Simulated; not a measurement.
In PBE (plane waves, PAW), KIO$_{3}$ in the trigonal phase (R3m; K on 3a, I on 3a, O on 9b) relaxes to a = 6.297 Å, c = 8.319 Å. I has 3 nearest neighbours from 1.84 Å (trigonal pyramidal). Against the elements it lies at -87 kJ/mol of atoms, with no fitted shifts.

The Kohn–Sham gap is 2.60 eV (direct). The valence maximum lies at T and the conduction minimum at T. The hole mass is 0.58, 0.68, 0.68 mₑ (principal values).

An equation-of-state fit gives a bulk modulus of 16.5 GPa.

The workflow started from a Materials Project entry (that database holds measured and hypothetical structures alike); the Crystallography Open Database files this formula in space group No. 160, but the cells were not matched. Whether it is the stable phase at ambient conditions was not checked. The PBE relaxation kept the symmetry of its start; whether a distortion lowers the energy is not shown. The references are the lowest solids computed at this level, not always the standard phases (solids in place of the gases). Spin–orbit coupling is left out wherever it is not named.

Potentials: the later of the program's two PAW sets.
